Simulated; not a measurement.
Si (space group Ia-3)

```
CELL_PARAMETERS angstrom
     -3.30082     3.30082     3.30082
      3.30082    -3.30082     3.30082
      3.30082     3.30082    -3.30082
ATOMIC_POSITIONS crystal
  Si 0.20461 0.20461 0.20461
  Si 0.50000 0.00000 0.29539
  Si 0.29539 0.50000 0.00000
  Si 0.00000 0.29539 0.50000
  Si 0.79539 0.79539 0.79539
  Si 0.50000 0.00000 0.70461
  Si 0.70461 0.50000 0.00000
  Si 0.00000 0.70461 0.50000
```

E(V) scan at fixed shape, V₀ the volume above. The atoms relax within the cell's symmetry.

Calculation: PBEsol (plane waves to 420 eV, PAW, scalar-relativistic). k mesh 10×10×10 (Γ-centred), Fermi-Dirac smearing 0.05 eV. Energies are smeared free energies. Stress and pressure are positive under compression. Si was relaxed with its symmetry unable to fall. This is one of several known forms of Si; the measured ambient cells at hand have space group No. 227. ΔE is measured from the relaxed starting cell. The last digit holds for this mesh only.

| V (Å³/atom) | ΔE (meV/atom) |
|---|---|
| 16.184 | 61.1 |
| 16.633 | 32.8 |
| 17.083 | 14.0 |
| 17.532 | 3.3 |
| 17.982 | 0.0 |
| 18.431 | 3.0 |
| 18.881 | 11.6 |
| 19.330 | withheld |
| 19.780 | 42.9 |

**Question.** Fit a third-order Birch-Murnaghan form (E₀, V₀, B₀, B₀′ free) to the given rows and predict ΔE at V = 19.330.

**Answer.** Least squares on the 8 given rows: ΔE = E₀ + (9V₀B₀/16)·y²·[2 + (B₀′ − 4)y], y = (V₀/V)^(2/3) − 1, with V₀ = 17.984 Å³/atom, B₀ = 90.49 GPa (160.2 GPa = 1 eV/Å³; the term in eV is multiplied by 1000), B₀′ = 4.21, E₀ = -0.01 meV/atom; root-mean-square residual 0.03 meV/atom. At 19.330 the fit gives 25.1 meV/atom; the calculation gives 25.1 meV/atom, the same to the digits shown. For the pressure the fit gives -5.6 GPa against the computed -5.6 GPa.

(A scan under strain: stresses follow from slopes of the energy per volume, elastic moduli from its curvatures.)
